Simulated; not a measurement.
LaP2Pd2:
```cif
data_La2P4Pd4
_chemical_formula_sum 'La2 P4 Pd4'
_space_group_name_H-M_alt 'I4/mmm'
_space_group_IT_number 139
_space_group_name_Hall '-I 4 2'
_cell_length_a 4.21861
_cell_length_b 4.21861
_cell_length_c 10.00424
_cell_angle_alpha 90.000
_cell_angle_beta 90.000
_cell_angle_gamma 90.000
loop_
_atom_site_label
_atom_site_type_symbol
_atom_site_symmetry_multiplicity
_atom_site_Wyckoff_symbol
_atom_site_fract_x
_atom_site_fract_y
_atom_site_fract_z
_atom_site_occupancy
La1 La 2 a 0.00000 0.00000 0.00000 1
P1 P 4 e 0.00000 0.00000 0.38629 1
Pd1 Pd 4 d 0.00000 0.50000 0.25000 1
```
(The calculation used a cell of 5 atoms; values per cell refer to that cell.)

Relaxed at zero pressure with PBE (plane waves, PAW).

### Question
The volume is raised by 6 % and shape and atoms relax at that volume. What pressure results, and how do the axes share the change?

### Answer
-6.2 GPa; a 2.2 %, b 2.2 %, c 1.5 %; the energy rises by 22 meV/atom.

### Question
Give the new structure.

### Answer

Space group I4/mmm (No. 139); a = 4.3111 Å, b = 4.3111 Å, c = 10.1544 Å, α = 90.00°, β = 90.00°, γ = 90.00°

| atom | site | symmetry | x | y | z |
|---|---|---|---|---|---|
| La | 2a | 4/mmm | 0.0000 | 0.0000 | 0.0000 |
| P | 4e | 4mm | 0.0000 | 0.0000 | 0.3851 |
| Pd | 4d | -4m2 | 0.0000 | 0.5000 | 0.2500 |

The phase is kept; no other phase was compared at this pressure.

The workflow started from a Materials Project entry (that database holds measured and hypothetical structures alike); the Crystallography Open Database copy checked does not list it. Whether it is the stable phase at ambient conditions was not checked. The cell was relaxed with PBE under the symmetry of its start; of distortions, only those at the zone centre were tested. No spin polarisation was allowed. Spin–orbit coupling is left out wherever it is not named.

Potentials: the later of the program's two PAW sets.
